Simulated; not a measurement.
Task: CdI$_{2}$ in space group P-3m1 (No. 164; Pearson symbol hP12) is relaxed with the unnamed program at the LDA level (PAW). What lattice parameters of the conventional cell result?

Result: a = 4.163 Å, c = 26.628 Å.

Task: Give the free coordinates with the occupied sites.

Result: In one choice of origin and axes:

| atom | site | symmetry | x | y | z |
|---|---|---|---|---|---|
| Cd | 1a | -3m. | 0.0000 | 0.0000 | 0.0000 |
| Cd | 2d | 3m. | 0.3333 | 0.6667 | 0.2501 |
| Cd | 1b | -3m. | 0.0000 | 0.0000 | 0.5000 |
| I | 2c | 3m. | 0.0000 | 0.0000 | 0.3136 |
| I | 2d | 3m. | 0.6667 | 0.3333 | 0.4365 |
| I | 2d | 3m. | 0.6667 | 0.3333 | 0.1865 |
| I | 2d | 3m. | 0.3333 | 0.6667 | 0.0635 |

Task: Is it a metal or does it have a gap at this level?

Result: A gap of 2.04 eV, indirect.

The workflow started from a Materials Project entry (that database holds measured and hypothetical structures alike); the Crystallography Open Database files this formula in space group No. 164, but the cells were not matched. Its standing as an ambient phase is unchecked. Symmetry was held in the LDA relaxation; whether a distortion lowers the energy is not shown. A crystal of weakly bound layers computed without a dispersion correction: the cell and the soft elastic constants depend strongly on that. Spin–orbit coupling is left out wherever it is not named.

Potentials: the later of the program's two PAW sets.
